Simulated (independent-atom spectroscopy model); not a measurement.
## Electron backscattering and penetration of Nd₂Ru₃Pd

Material: Nd₂Ru₃Pd, density 10.088 g/cm³ (from a DFT-relaxed cell). Monte Carlo simulation with 6000 electron tracks, free-atom Dirac elastic cross sections and the Joy-Luo stopping power; no straggling, secondaries or channelling.

Beam tilt 30° from the normal.

```
beam (keV)  backscatter coefficient  mean exit energy / beam energy  depth holding 99 % of tracks (nm)  median deposition depth (nm)  radius holding 90 % of exits (nm)
         3                     0.42                            0.73                                 53                            14                                 26
        10                     0.45                            0.76                                310                            87                                160
        25                     0.45                            0.76                               1300                           370                                720
```

Run: 1.3 s of CPU time on 1 thread of Intel(R) Xeon(R) Processor @ 2.60GHz (shared host), peak memory 0.87 GiB.
